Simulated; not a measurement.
The end point of a relaxation of InSb. Space group Fm-3m (No. 225), rock salt type. Calculation: r2SCAN (plane waves to 500 eV, PAW, scalar-relativistic).

```xyz
2
Lattice="0.0000 3.0439 3.0439 3.0439 0.0000 3.0439 3.0439 3.0439 0.0000" Properties=species:S:1:pos:R:3 pbc="T T T"
In     3.0439     3.0439     3.0439
Sb     0.0000     0.0000     0.0000
```

```yaml
volume_per_atom: 28.20 Å³
band_gap: zero (metallic)
Density of states at the Fermi level: about 0.69 states/eV/atom (0.05 eV Fermi–Dirac broadening, 13×13×13 k-mesh)
shortest_distances: In–Sb 3.04 Å
k-mesh: 13×13×13
```

Band energies at high-symmetry points (eV from the Fermi level; labels of this space group; no spin-orbit coupling), from −5 eV up to 2.4 eV:

| point | energies |
|---|---|
| Γ | -0.11 -0.11 -0.11 0.10 |
| X | -4.71 -3.27 -2.30 -2.30 |
| U | -4.20 -1.66 -0.32 |
| K | -4.20 -1.66 -0.32 |
| L | 0.32 0.32 |
| W | -3.74 -3.74 2.14 |

No spin polarisation in the result.

The run could not lose the symmetry of its start; a randomly shaken copy of 4 atoms returns to this structure.

The first start was generated by placing the elements on the sites of a structure type. Materials Project lists a structure of InSb in the same space group, Fm-3m (No. 225); the sites were not compared with it, nor with measured phases. Known forms of InSb include space group No. 216.
